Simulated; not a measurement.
An input:

Input:
```yaml
crystal:
  lattice:
    - [4.2402072277, 0.0, 0.0]
    - [0.0, 4.2402072277, 0.0]
    - [0.0, 0.0, 4.2402072277]
  atoms:
    - { symbol: Cs, position: [0.0, 0.0, 0.0] }
    - { symbol: Br, position: [0.5, 0.5, 0.5] }
kpoints:
  mp_grid: { grid: [7, 7, 7] }
basis: { xc_grid: 2 }
hamiltonian:
  xc: pbesol
  pseudopotentials: { kind: paw }
scf:
  occupations: { method: gaussian, width: 0.01 }
relax:
  f_tol: 0.002
  max_steps: 60
  cell: { stress_tol: 0.004 }
output: { eigenvalues: true }
```

Question: How many symmetry operations and irreducible k-points will the run report?

Answer: 48 operations, 20 of 343 k-points.

Question: With a cutoff of 420 eV, how many plane waves at Γ?

Answer: 1503.

It took very roughly 9 core-seconds on shared server cores.

Space group Pm-3m (CsCl type). The cell was relaxed with PBEsol under the symmetry of its start. Scalar-relativistic: spin–orbit coupling is off unless named, which matters more the heavier the elements.

Potentials: the later of the program's two PAW sets.

The program is a plane-wave DFT code.
